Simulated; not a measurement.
Starting cell, TiPbO3 (cubic perovskite):

```
CELL_PARAMETERS angstrom
      3.93551     0.00000     0.00000
      0.00000     3.93551     0.00000
      0.00000     0.00000     3.93551
ATOMIC_POSITIONS crystal
  Pb 0.00000 0.00000 0.00000
  Ti 0.50000 0.50000 0.50000
  O  0.00000 0.50000 0.50000
  O  0.50000 0.50000 0.00000
  O  0.50000 0.00000 0.50000
```

In each cell atom 5 (O, nearest neighbour Ti at 1.968 Å; its periodic images, 3.9 Å or more away, move with it) moves by s·(0.707, 0.707, 0.000) (along Cartesian [110]), the rest being held.

Method: r2SCAN (plane waves to 500 eV, PAW, scalar-relativistic). k mesh 7×7×7 (Γ-centred), Fermi-Dirac smearing 0.05 eV. The energy includes the smearing's −TS. Spin-orbit coupling is left out, though Pb is heavy. The PAW data are the program's earlier set. This is a high-temperature form of TiPbO3. TiPbO3 is run without spin polarisation. TiPbO3 was relaxed with its symmetry unable to fall. The zero of ΔE is the undisplaced structure.

| s (Å) | ΔE (meV/cell) |
|---|---|
| -0.200 | 132.1 |
| -0.160 | 82.6 |
| -0.120 | 45.6 |
| -0.080 | 20.0 |
| -0.040 | 5.0 |
| 0.000 | 0.0 |
| 0.040 | 5.0 |
| 0.080 | 20.0 |
| 0.120 | 45.6 |
| 0.160 | 82.6 |
| 0.200 | 132.1 |

Q: What force constant k = d²E/ds² at s = 0 does the table give?

A: 6.2 eV/Å². It is the second difference of the nearest points, corrected with the next pair.

Q: With k = 6.17 eV/Å² from the forces, is the well harmonic out to s = 0.200 Å?

A: ½ks² = 123.5 meV/cell against the computed 132.1 meV/cell, so the well is stiffer than harmonic there.

(For displaced atoms, the force is minus the slope of the energy, and its curvature is a force constant, which sets phonon frequencies.)
